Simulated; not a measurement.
EuP2Pd2:
```yaml
crystal:
  lattice:
    - [-2.08732, 2.08732, 4.91003]
    - [2.08732, -2.08732, 4.91003]
    - [2.08732, 2.08732, -4.91003]
  atoms:
    - { symbol: Eu, position: [0.00000, 0.00000, 0.00000] }
    - { symbol: P, position: [0.38764, 0.38764, 0.00000] }
    - { symbol: P, position: [0.61236, 0.61236, 0.00000] }
    - { symbol: Pd, position: [0.25000, 0.75000, 0.50000] }
    - { symbol: Pd, position: [0.75000, 0.25000, 0.50000] }
```

Relaxed with r²SCAN. Special points in fractions of this cell's reciprocal vectors: Γ (0.000, 0.000, 0.000); X (0.000, 0.000, 0.500); P (0.250, 0.250, 0.250); N (0.000, 0.500, 0.000); M (0.500, 0.500, -0.500); S (0.295, 0.705, -0.295); S0 (-0.295, 0.295, 0.295); R (-0.090, 0.090, 0.500); G (0.500, 0.500, -0.090).

Q: List the band energies nearest the Fermi level at these points for plane-wave PAW r²SCAN.

A: In eV from the Fermi level; about four levels below and three above (degenerate sets whole), none deeper than 8.9 eV; points with the same levels are listed once.

| k | below | above |
|---|---|---|
| Γ ↑ | -0.37 -0.37 -0.32 -0.24 -0.23 | 0.43 0.43 2.62 |
| X ↑ | -0.35 -0.34 -0.33 -0.21 | 1.90 4.16 4.37 |
| P ↑ | -0.35 -0.35 -0.32 -0.21 | 1.46 4.35 4.54 |
| N ↑ | -0.38 -0.31 -0.30 -0.24 | 0.62 1.30 1.67 |
| M ↑ | -0.35 -0.31 -0.25 -0.25 | 1.03 1.87 2.53 2.53 |
| S ↑ | -0.36 -0.32 -0.31 -0.10 | 0.04 1.77 2.40 |
| R ↑ | -0.35 -0.33 -0.30 -0.18 | 2.01 3.96 4.33 |
| Γ ↓ | -1.63 -1.63 -1.32 -0.30 -0.30 | 0.27 3.04 4.16 |
| X ↓ | -2.41 -1.75 -1.11 -0.67 | 1.77 3.84 4.78 |
| P ↓ | -2.21 -2.21 -0.80 -0.80 | 1.44 4.81 4.81 |
| N ↓ | -3.43 -3.28 -2.20 -1.29 | 0.30 1.41 1.54 |
| M ↓ | -1.76 -1.76 -1.32 -1.15 | 1.41 1.84 2.51 2.51 |
| S ↓ | -3.15 -1.22 -1.06 -0.57 | 1.63 2.89 2.98 |
| R ↓ | -2.15 -1.26 -1.10 -0.62 | 1.92 3.83 4.49 |

Space group I4/mmm. The first step of the workflow began from a Materials Project structure, measured or hypothetical; the Crystallography Open Database copy checked does not list it. Whether it is the stable phase at ambient conditions was not checked. The r²SCAN relaxation kept the symmetry of its start; its stability against distortions is not shown here. The run started spin-polarised and the final state is ferromagnetic, the only order run, not a proven ground state. The 4f shell is in the valence, and the state reached may lie above the lowest one. Other orbital occupations within this spin state were not tried. No Hubbard U is applied. Spin–orbit coupling is left out wherever it is not named.

Potentials: the later of the program's two PAW sets.
